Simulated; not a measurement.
The relaxed structure here is a generated cell of Mn: the first start was made by placing the elements on the sites of a structure type, and the end was not matched to a known phase here, so it may be hypothetical.

One stationary structure of Mn. Level of theory: r2SCAN (plane waves to 500 eV, PAW, scalar-relativistic).

```cif
data_Mn8
_chemical_formula_sum 'Mn8'
_space_group_name_H-M_alt 'P 1'
_space_group_IT_number 1
_cell_length_a 4.44461
_cell_length_b 4.44461
_cell_length_c 4.44461
_cell_angle_alpha 90.000
_cell_angle_beta 90.000
_cell_angle_gamma 90.000
loop_
_space_group_symop_operation_xyz
  'x, y, z'
loop_
_atom_site_label
_atom_site_type_symbol
_atom_site_fract_x
_atom_site_fract_y
_atom_site_fract_z
_atom_site_occupancy
Mn1 Mn 0.25000 0.00000 0.50000 1
Mn2 Mn 0.75000 0.00000 0.50000 1
Mn3 Mn 0.00000 0.50000 0.25000 1
Mn4 Mn 0.00000 0.50000 0.75000 1
Mn5 Mn 0.50000 0.25000 0.00000 1
Mn6 Mn 0.50000 0.75000 0.00000 1
Mn7 Mn 0.00000 0.00000 0.00000 1
Mn8 Mn 0.50000 0.50000 0.50000 1
```

Question: Determine the symmetry and give the standard cell with its independent sites.

Answer: Space group Pm-3n (No. 223); a = b = c = 4.445 Å, α = β = γ = 90.00°

```
atom  site  symmetry       x       y       z
----  ----  --------  ------  ------  ------
Mn      6c     -4m.2  0.0000  0.5000  0.2500
Mn      2a      m-3.  0.0000  0.0000  0.0000
```

Question: Give the shortest distances between elements (the closest pairs, up to four, under 3.6 Å).

Answer: Mn–Mn 2.22 Å.

```json
{
 "volume_per_atom": "10.98 Å³",
 "band_gap": "zero (metallic)",
 "Density of states at the Fermi level": "about 0.75 states/eV/atom (0.05 eV Fermi–Dirac broadening, 11×11×11 k-mesh)",
 "magnetic_moment": "net 0.93 μB/atom, ferromagnetic"
}
```

Spin state reached: ferromagnetic (net 0.93 μB/atom), from parallel starting moments; other spin orders were not run from this start. r2SCAN tends to overstate moments in metals. The program's look for a lower electronic state was skipped, cut short or left open in this run.

The run could not lose the symmetry of its start: the end is stationary, and may be a saddle point rather than a minimum.

All atoms sit on sites fixed by symmetry, so only the cell could relax.
